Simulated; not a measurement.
## SiRu and its competing phases

Method: DFT PBE, scalar-relativistic, plane waves, PAW. Settings: cutoff 420 eV, Γ-centred meshes spaced at most about 0.3 Å⁻¹, and about 0.25 Å⁻¹ or finer for metals (2π included), Gaussian smearing. No spin polarisation.

Formation energies are uncorrected and refer to the elements' standard structures at the same level.

All energies are static (0 K, no zero-point motion).

The competitors are the elements and 5 reference phases of this chemical system (from databases or known types: Si2Ru, Si3Ru2, Si3Ru5, SiRu, SiRu2), relaxed at the same level; other known phases may be missing.

The candidate was reached from: WN type (Fm-3m).

```
Si Ru
1.0
     0.00000    2.44253    2.44253
     2.44253    0.00000    2.44253
     2.44253    2.44253    0.00000
Si Ru
1 1
Direct
  0.50000 0.50000 0.50000
  0.00000 0.00000 0.00000
```

Problem. Is it stable, and against what?

Solution. Not the lowest form: another structure of the same formula lies lower. Its formation energy is 0.023 eV/atom. The lowest competing phase at this composition is this:

| phase | space group | source | share of atoms | ΔE_f (eV/atom) |
| --- | --- | --- | --- | --- |
| SiRu | P2_13 (No. 198) | Materials Project | 1.0000 | -0.633 |

The candidate lies 0.66 eV/atom above this phase. The candidate matches no cell in the subsets of the Crystallography Open Database and the Materials Project at hand. The margin is far too high for a likely synthesis. It has the rock salt type.
